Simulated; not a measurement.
CsI (CsCl type, Pm-3m) under volume change, LDA (plane waves, PAW), scaled uniformly.

```csv
V (Å³/atom),E − E(relaxed) (meV/atom),P (GPa),gap on the k-mesh (eV)
38.795,22.2,2.04,3.60
40.074,9.2,1.23,3.68
41.353,2.2,0.56,3.74
42.632,0.0,0.00,3.80
43.911,1.9,-0.47,3.82
45.190,7.2,-0.85,3.71
46.469,15.3,-1.17,3.61
```

### Question
What does a third-order Birch–Murnaghan fit give for V₀, B₀ and B′?

### Answer
V₀ = 42.63 Å³/atom, B₀ = 17.0 GPa, B′ = 5.2.

The cell was relaxed with LDA under the symmetry of its start. Scalar-relativistic: spin–orbit coupling is off unless named, which matters more the heavier the elements.

Potentials: the later of the program's two PAW sets.
